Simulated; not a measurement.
Given:

GaAs:
```cif
data_As4Ga4
_chemical_formula_sum 'Ga4 As4'
_space_group_name_H-M_alt 'P42/mnm'
_space_group_IT_number 136
_space_group_name_Hall '-P 4n 2n'
_cell_length_a 6.92161
_cell_length_b 6.92161
_cell_length_c 4.00958
_cell_angle_alpha 90.000
_cell_angle_beta 90.000
_cell_angle_gamma 90.000
loop_
_atom_site_label
_atom_site_type_symbol
_atom_site_symmetry_multiplicity
_atom_site_Wyckoff_symbol
_atom_site_fract_x
_atom_site_fract_y
_atom_site_fract_z
_atom_site_occupancy
Ga1 Ga 4 g 0.17561 0.17561 0.50000 1
As1 As 4 f 0.31720 0.31720 0.00000 1
```

This is the r²SCAN-relaxed structure.

**Question.** All from DFT-r²SCAN with PAW potentials, unless another level is named. Predict the Bader charges.

**Answer.** Ga +0.77, As -0.77 e.

Space group P4_2/mnm. The start of the workflow was typed in or built on a structure type; neither database checked (COD, Materials Project) lists it. It is not the phase usual at ambient conditions (space group No. 216). The cell was relaxed with r²SCAN under the symmetry of its start; whether a distortion lowers the energy is not shown. The volume moved by 17 % from the start of the relaxation.

Potentials: the later of the program's two PAW sets.
